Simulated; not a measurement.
**Is this B3As5 stable against decomposition?**

Method: DFT PBE, scalar-relativistic, plane waves, PAW. All cells share a 420 eV cutoff and Γ-centred k meshes spaced about 0.3 Å⁻¹ or finer (0.25 for metals, 2π included). No spin polarisation.

The zero of energy is the elements' standard structures at the same level; no fitted shifts are applied.

These are static total energies at zero pressure. No dispersion correction is applied, so the spacing and binding between layers, chains or molecules are poorly described (B3As5 P3m1). The reference form of As is held partly by dispersion forces, which this level lacks.

The competitors are the elements and 2 reference phases of this chemical system (from databases or known types: B6As, BAs), relaxed at the same level; other known phases may be missing.

The candidate was reached from: a cell proposed by chemical analogy.

```cif
data_structure
_symmetry_space_group_name_H-M 'P 1'
_symmetry_Int_Tables_number 1
_cell_length_a 3.4536
_cell_length_b 3.4536
_cell_length_c 12.3794
_cell_angle_alpha 90.000
_cell_angle_beta 90.000
_cell_angle_gamma 120.000
_cell_volume 127.87
loop_
_atom_site_label
_atom_site_type_symbol
_atom_site_fract_x
_atom_site_fract_y
_atom_site_fract_z
_atom_site_occupancy
B1 B 0.00000 0.00000 0.47900 1
B2 B 0.33333 0.66667 0.03154 1
B3 B 0.66667 0.33333 0.25539 1
As1 As 0.66667 0.33333 0.42439 1
As2 As 0.00000 0.00000 0.97517 1
As3 As 0.33333 0.66667 0.20038 1
As4 As 0.00000 0.00000 0.64860 1
As5 As 0.33333 0.66667 0.76704 1
```

Problem. Is it stable, and against what?

Solution. Not stable. Its formation energy is 0.140 eV/atom. The lowest competing mixture at this composition is this:

```csv
phase,space group,source,share of atoms,ΔE_f (eV/atom)
As,-,element,0.5625,-0.0005
B6As,R-3m (No. 166),Materials Project,0.4375,-0.174
```

The lowest database cell of As (-0.0005) lies slightly below the reference, hence the non-zero entry.

The mixture lies at -0.076 eV/atom, and the candidate lies 0.22 eV/atom above it. The margin is far too high for a likely synthesis. It holds As–As nets (shortest 2.47 Å).
